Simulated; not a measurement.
A run. Input:

Input:
```yaml
crystal:
  lattice:
    - [3.5367664129, 0.0, 0.0]
    - [-1.7683832064, 3.0629295608, 0.0]
    - [0.0, 0.0, 11.508353213]
  atoms:
    - { symbol: Tl, position: [0.0, 0.0, 0.0] }
    - { symbol: Tl, position: [0.0, 0.0, 0.5] }
    - { symbol: Tl, position: [0.3333333333, 0.6666666667, 0.25] }
    - { symbol: Tl, position: [0.6666666667, 0.3333333333, 0.75] }
kpoints:
  mp_grid: { grid: [13, 13, 4] }
  band_path:
    path:
      - [[0.0, 0.0, 0.0], [0.5, 0.0, 0.0], [0.3333333333, 0.3333333333, 0.0], [0.0, 0.0, 0.0], [0.0, 0.0, 0.5], [0.5, 0.0, 0.5], [0.3333333333, 0.3333333333, 0.5], [0.0, 0.0, 0.5]]  # Γ-M-K-Γ-A-L-H-A
      - [[0.5, 0.0, 0.5], [0.5, 0.0, 0.0]]  # L-M
      - [[0.3333333333, 0.3333333333, 0.5], [0.3333333333, 0.3333333333, 0.0]]  # H-K
    npoints: 12
basis: { xc_grid: 2 }
hamiltonian:
  xc: pbe
  pseudopotentials: { kind: paw }
scf:
  n_extra_bands: 8
  convergence: { dr2_threshold: 0.0000000001 }
  occupations: { method: gaussian, width: 0.1 }
checkpoint: { write: metal.run }
output:
  forces: true
  stress: true
  eigenvalues: true
  cutoff_correction: 700 eV
  dos:
    e_range: [-15.0, 12.0]
    de: 0.05
    nscf_kmesh: { grid: [20, 20, 6] }
    projected: { site_lists: { cell: [Tl] } }
```

Output (shortened):

```
Pseudopotential: Tl, paw, valence charge 13
Functional definition: PBE
Crystal: 4 atoms, lattice volume = 124.668 Å³
Basis set: ecut = 420 eV, 2421 PW (Γ), exchange–correlation on 48×48×160 points (8 copies of the dense FFT grid, shifted against one another)
Bands: 34, of which v1, the nominal top of the filled ones, is band 26 counted from 1 (25 counted from 0)
Symmetry: 24 space group operations
Space group: P63/mmc (ITA 194), of the structure as read, at distance tolerance 5.0e-5 Å
k-points: 63 of 676
SCF iter   1: F=—  HF=-45776.544509 eV  |F-HF|=—  |Δ(HF+E_count)|=         —  Δρ=8.25e-4  dr2=1.98e-3  ethr=1.77e-3  ⟨swp⟩=6.7  Hψ=9262  notcnv=0  defer=9
preconditioner: auto → Kerker (q_TF=auto, 2.358 Å⁻¹)
SCF iter   2: F=—  HF=-45776.540503 eV  |F-HF|=—  |Δ(HF+E_count)|=   4.01e-3  Δρ=5.56e-4  dr2=1.06e-3  ethr=3.81e-6  ⟨swp⟩=2.0  Hψ=3891  notcnv=0  defer=15
SCF iter   3: F=—  HF=-45776.540391 eV  |F-HF|=—  |Δ(HF+E_count)|=   1.12e-4  Δρ=1.57e-4  dr2=9.53e-5  ethr=2.03e-6  ⟨swp⟩=1.9  Hψ=2142  notcnv=0  defer=15
SCF iter   4: F=—  HF=-45776.540368 eV  |F-HF|=—  |Δ(HF+E_count)|=   2.30e-5  Δρ=6.84e-5  dr2=4.52e-6  ethr=1.83e-7  ⟨swp⟩=2.0  Hψ=2243  notcnv=0  defer=15
SCF iter   5: F=—  HF=-45776.540365 eV  |F-HF|=—  |Δ(HF+E_count)|=   3.12e-6  Δρ=1.17e-5  dr2=2.86e-7  ethr=8.69e-9  ⟨swp⟩=2.1  Hψ=2486  notcnv=0  defer=15
SCF iter   6: F=—  HF=-45776.540365 eV  |F-HF|=—  |Δ(HF+E_count)|=   1.53e-9  Δρ=4.34e-6  dr2=3.08e-8  ethr=5.49e-10  ⟨swp⟩=2.2  Hψ=3466  notcnv=0  defer=15
SCF iter   7: F=—  HF=-45776.540365 eV  |F-HF|=—  |Δ(HF+E_count)|=   1.01e-8  Δρ=1.24e-6  dr2=2.29e-9  ethr=5.92e-11  ⟨swp⟩=2.0  Hψ=3634  notcnv=0  defer=15
SCF iter   8: F=—  HF=-45776.540365 eV  |F-HF|=—  |Δ(HF+E_count)|=  9.97e-10  Δρ=3.34e-7  dr2=2.35e-10  ethr=4.41e-12  ⟨swp⟩=2.1  Hψ=2381  notcnv=0  defer=15
SCF iter   9: F=-45776.540365 eV  HF=-45776.540365 eV  |F-HF|=0.00e0  |Δ(HF+E_count)|=  3.64e-11  Δρ=7.99e-8  dr2=1.02e-11  ethr=1.00e-12  ⟨swp⟩=7.4  Hψ=8108  notcnv=0
SCF 1 converged in 9 iterations: F = -45776.540365 eV  dr2 = 1.02e-11
NSCF: frozen V_eff on 111 k-points
NSCF: frozen V_eff on 176 k-points
SCF converged after 9 iterations
Free energy (F): -45776.540365 eV
Harris-Foulkes:  -45776.540365 eV  (|F-HF|=0.00e0)
Internal energy: -45776.528918 eV  (E = F + TS)
E sigma→0 (E₀):  -45776.534641 eV
Entropy (-TS):   -0.011447 eV (-2.862 meV/atom)
Estimated correction to a cutoff of 700 eV: -0.005801 eV
Fermi energy:    9.228571 eV
--- Per-component energies (eV) ---
  E_band       = -24.887546
  E_kinetic    = 1332.487953
  E_local      = -3696.714742  (includes V_loc(G=0)·N_el)
  E_nonlocal   = 1268.520296
  E_hartree    = 1364.224111
  E_xc         = -921.903428
  E_vxc        = -567.120736  (∫ρ·V_xc dr)
  E_paw        = -40656.312634  (= ΣΔE_a)
  E_vpaw       = -1090.508635  (= ΣTr[D̂ρ^β])
  E_aug_tail   = 0.000132  (compensation charges beyond the density's cutoff)
  E_ewald      = -4466.830606
  E_smearing   = -0.011447  (= −TS)
  E_closure    = 0.000000  (closes the sum)
  Σ components = -45776.540365   (vs F -45776.540365, Δ=0.00e0)
  [band-id]    e_kinetic+e_local+e_nonlocal+2·e_hartree+e_vxc+e_vpaw+e_augmentation_tail = -24.887509   (vs E_band -24.887546, Δ=3.65e-5)
--- Forces (eV/Å), atoms counted from 1 ---
  atom   1  Tl     0.00000000     0.00000000     0.00000000
  atom   2  Tl     0.00000000     0.00000000     0.00000000
  atom   3  Tl     0.00000000     0.00000000     0.00000000
  atom   4  Tl     0.00000000     0.00000000     0.00000000
  max |Σ_I F_I| component: 1.16e-18 eV/Å
--- Stress (GPa, compression-positive) ---
       -0.000481       0.000000       0.000000
        0.000000      -0.000481       0.000000
        0.000000       0.000000      -0.000564
  P = ⅓ Tr σ = -0.0005 GPa (-0.005 kbar)
--- Band table (eV; the first three rows and the last of 63) ---
  k-point 0: bands = ["-2.4214", "-2.3431", "-2.3206", "-2.2889", "-2.2889", "-2.2766", "-2.2673", "-2.2673", "-2.2332", "-2.2332", "-2.2131", "-2.2131", "-2.1060", "-2.1060", "-2.0016", "-2.0016", "-1.9779", "-1.9779", "-1.8680", "-1.8680", "-0.2454", …
  k-point 1: bands = ["-2.4141", "-2.3655", "-2.3028", "-2.2823", "-2.2823", "-2.2784", "-2.2632", "-2.2632", "-2.2402", "-2.2402", "-2.2231", "-2.2231", "-2.0930", "-2.0930", "-2.0307", "-2.0307", "-1.9454", "-1.9454", "-1.8781", "-1.8781", "-0.1678", …
  k-point 2: bands = ["-2.3938", "-2.3938", "-2.2862", "-2.2862", "-2.2666", "-2.2666", "-2.2666", "-2.2666", "-2.2406", "-2.2406", "-2.2406", "-2.2406", "-2.0645", "-2.0645", "-2.0645", "-2.0645", "-1.9063", "-1.9063", "-1.9063", "-1.9063", "0.0679", …
  k-point 62: bands = ["-2.4167", "-2.4167", "-2.3196", "-2.3196", "-2.2265", "-2.2265", "-2.2022", "-2.2022", "-2.1406", "-2.1406", "-2.0895", "-2.0895", "-2.0421", "-2.0421", "-2.0119", "-2.0119", "-1.8998", "-1.8998", "-1.8534", "-1.8534", "4.5131", …
```

Cost: around 50 core-seconds (rough) on shared cores.

Space group P6_3/mmc (dhcp (α-La type)). The workflow started from a Materials Project entry (that database holds measured and hypothetical structures alike). Its sites differ from those of the usual phase in this space group: another stacking or structure type. The PBE relaxation kept the symmetry of its start; its stability against distortions is not shown here. Scalar-relativistic: spin–orbit coupling is off unless named, which matters more the heavier the elements.

Potentials: the later of the program's two PAW sets.

The program is a plane-wave DFT code.
